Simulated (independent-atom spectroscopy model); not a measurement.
Simulated: specular X-ray reflectivity by Parratt recursion with Névot-Croce roughness and Henke factors; no beam divergence or background; θ is the grazing angle of incidence, not 2θ. Photon energy 17479.3 eV (λ = 0.7093 Å).

Question: A film of LiNbO₃ lies on SiC (density 3.21 g/cm³, roughness 0.64 nm). What thickness, density and surface roughness give this curve?

(θ (°), log₁₀ R): (0.060, 0.00), (0.070, -0.01), (0.080, -0.01), (0.090, -0.01), (0.100, -0.01), (0.110, -0.02), (0.120, -0.03), (0.130, -0.26), (0.140, -0.95), (0.150, -1.07), (0.160, -1.14), (0.170, -1.42), (0.180, -1.72), (0.190, -1.77), (0.200, -1.77), (0.210, -1.88), (0.220, -2.09), (0.230, -2.30), (0.240, -2.35), (0.250, -2.33), (0.260, -2.36), (0.270, -2.50), (0.280, -2.69), (0.290, -2.83), (0.300, -2.82), (0.310, -2.80), (0.320, -2.85), (0.330, -2.98), (0.340, -3.15), (0.350, -3.26), (0.360, -3.25), (0.370, -3.22), (0.380, -3.26), (0.390, -3.38), (0.400, -3.54), (0.410, -3.66), (0.420, -3.65), (0.430, -3.61), (0.440, -3.63), (0.450, -3.73), (0.460, -3.89), (0.470, -4.02), (0.480, -4.03), (0.490, -3.98), (0.500, -3.98), (0.510, -4.06), (0.520, -4.21), (0.530, -4.36), (0.540, -4.40), (0.550, -4.35), (0.560, -4.32), (0.570, -4.38), (0.580, -4.51), (0.590, -4.68), (0.600, -4.76), (0.610, -4.72), (0.620, -4.67), (0.630, -4.70), (0.640, -4.81), (0.650, -4.98)

Answer: The curve was made with thickness 31.4 nm, density 4.04 g/cm³ and roughness 0.72 nm. In a fit the fringe spacing fixes the thickness, the fringe contrast, and the critical angle where the film's is the higher one, the density, and the decay at high angle the roughness. Three successive clear minima on this grid, from 0.48° to 0.6°, give λ/(2Δsin θ) ≈ 34 nm without a refraction correction.
